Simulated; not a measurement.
Starting cell, Sn (space group I4/mmm):

```
CELL_PARAMETERS angstrom
     -3.51959     3.51959     4.14568
      0.00000     0.00000     4.14568
      1.75980     1.75980    -2.07284
ATOMIC_POSITIONS crystal
  Sn 0.00000 0.00000 0.00000
  Sn 0.50000 0.00000 0.00000
```

A phonon eigenvector at X = (0.5, 0.5, 0.0) is frozen into this cell: atom i moves by Q times the vector below, so Q is the largest atomic displacement, in Å. The cell is held. (q is in reciprocal vectors of the primitive cell; the cell shown is doubled to hold the pattern.)

```tsv
atom	x	y	z
Sn1	-0.707	-0.707	0.000
Sn2	0.707	0.707	0.000
```

Level of theory: LDA (plane waves to 420 eV, PAW, scalar-relativistic). k mesh 19×19×19 (Γ-centred), Fermi-Dirac smearing 0.05 eV. Energies are smeared free energies. With partly filled bands, energies and forces of such displacements shift with the k mesh and the smearing. Sn was relaxed with its symmetry unable to fall. The relaxation of Sn began in Immm and ended in this group. The relaxed cell is a computed, hypothetical structure, not a known form of Sn; the measured ambient cells at hand have space group No. 141 or 227. ΔE is measured from the undisplaced structure. The last digit holds for this mesh only.

```csv
Q (Å),ΔE (meV/cell)
-0.2750,7.33
-0.2292,2.01
-0.1833,-0.58
-0.1375,-1.28
-0.0917,withheld
-0.0458,-0.26
0.0000,0.00
0.0458,-0.26
0.0917,withheld
0.1375,-1.28
0.1833,-0.58
0.2292,2.01
0.2750,7.33
```

Problem. Fit an even polynomial form (powers 2, 4, 6) to the given rows and predict ΔE at Q = 0.0917.

Solution. Least squares on the 11 given rows: ΔE = (-136.4)·Q² + (3884)·Q⁴ + (-10550)·Q⁶, in meV/cell with Q in Å; root-mean-square residual 0.013 meV/cell. At 0.0917 the fit gives -0.88 meV/cell; the calculation gives -0.88 meV/cell, the same to the digits shown. The quadratic term alone would give -1.15 meV/cell: it is negative, as the undisplaced cell is unstable along this move.

(A displaced cell: forces are minus the slopes of the energy, force constants its curvatures, and phonons follow from these.)
